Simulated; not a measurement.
A starting guess for ZnO:

```yaml
crystal:
  lattice:
    - [3.13752, 0.00000, 0.00000]
    - [-1.56876, 2.71717, 0.00000]
    - [0.00000, 0.00000, 5.13853]
  atoms:
    - { symbol: Zn, position: [0.66667, 0.33333, 0.00000] }
    - { symbol: Zn, position: [0.33333, 0.66667, 0.50000] }
    - { symbol: O, position: [0.66667, 0.33333, 0.62520] }
    - { symbol: O, position: [0.33333, 0.66667, 0.12520] }
```

**Question.** What pressure and largest force component does DFT-PBEsol with PAW potentials find here?

**Answer.** 12.3 GPa and 0.01 eV/Å.

**Question.** Cell and atoms are relaxed under the start's symmetry. What changes?

**Answer.** The volume grows by 7.5 % and the energy changes by -30 meV/atom; space group P6_3mc. Structure at the end of this first relaxation, on a 9×9×5 k-mesh:
```yaml
crystal:
  lattice:
    - [3.22940, 0.00000, 0.00000]
    - [-1.61470, 2.79674, 0.00000]
    - [0.00000, 0.00000, 5.21491]
  atoms:
    - { symbol: Zn, position: [0.66667, 0.33333, 0.00203] }
    - { symbol: Zn, position: [0.33333, 0.66667, 0.50203] }
    - { symbol: O, position: [0.66667, 0.33333, 0.62317] }
    - { symbol: O, position: [0.33333, 0.66667, 0.12317] }
```

The PBEsol relaxation kept the symmetry of its start.

Potentials: the later of the program's two PAW sets.
